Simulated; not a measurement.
Si in space group P6_3/mmc (No. 194; Si on 4f, Si on 4e) at seven volumes, PBEsol (plane waves, PAW), shape and atoms relaxed at each. One row is withheld.

```json
[
 {"V (Å³/atom)": "18.224", "P (GPa)": "10.78", "gap on the k-mesh (eV)": "0.24"},
 {"V (Å³/atom)": "18.825", "P (GPa)": "?", "gap on the k-mesh (eV)": "?"},
 {"V (Å³/atom)": "19.426", "P (GPa)": "3.05", "gap on the k-mesh (eV)": "0.39"},
 {"V (Å³/atom)": "20.027", "P (GPa)": "0.00", "gap on the k-mesh (eV)": "0.45"},
 {"V (Å³/atom)": "20.628", "P (GPa)": "-2.60", "gap on the k-mesh (eV)": "0.51"},
 {"V (Å³/atom)": "21.228", "P (GPa)": "-4.83", "gap on the k-mesh (eV)": "0.56"},
 {"V (Å³/atom)": "21.829", "P (GPa)": "-6.72", "gap on the k-mesh (eV)": "0.61"}
]
```

Fit the shown pressures and predict the withheld one.

P = (3/2)B₀(x^(7/2) − x^(5/2))[1 + (3/4)(B′ − 4)(x − 1)] with x = (V₀/V)^(2/3). Least squares on the six rows gives V₀ = 20.027 Å³/atom, B₀ = 93.6 GPa, B′ = 4.22. At V = 18.825, x = 1.0421 and P = 6.60 GPa. The run itself gave 6.61 GPa.

Do the same for the gap.

A parabola in y = ln(V/V₀) gives E_g = 0.45 + (2.0)y + (-2)y² eV; at y = -0.0619 that is 0.32 eV. The run gave 0.32 eV.

The start of the workflow was typed in or built on a structure type; the Crystallography Open Database copy checked does not list it. It is not the phase usual at ambient conditions (space group No. 227). The cell was relaxed with PBEsol under the symmetry of its start; its stability against distortions is not shown here.

Potentials: the later of the program's two PAW sets.
